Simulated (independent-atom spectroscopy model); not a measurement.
**Angle-resolved photoemission from 0.73 nm HfN on GaN**

Simulated: angle-resolved photoelectron peak ratio of a uniform film on a substrate, with effective attenuation lengths from TPP-2M inelastic mean free paths (nominal band gaps) corrected for elastic scattering by the single-scattering albedo, Dirac-Hartree-Slater cross sections, magic-angle geometry in the dipole approximation. Angles are from the surface normal. Film HfN (13.28 g/cm³) on GaN (6.15 g/cm³), photon energy 1486.7 eV, peaks Hf 4d5/2 (film) and Ga 2p3/2 (substrate).

Attenuation lengths: 1.48 nm for the film peak in the film, 0.633 nm for the substrate peak in the film and 0.707 nm in the substrate.

The ratio is R = R∞·[1 − exp(−d/(L_f cos θ))]/exp(−d/(L_s cos θ)), with L_f and L_s the first two lengths and R∞ = 0.8145 the ratio of the bulk signals, which holds the third.

```
emission angle (°)  film/substrate ratio
                 0                  1.01
                10                  1.04
                20                  1.14
                30                  1.34
                40                  1.74
                45                  2.09
                50                  2.63
                55                  3.51
```
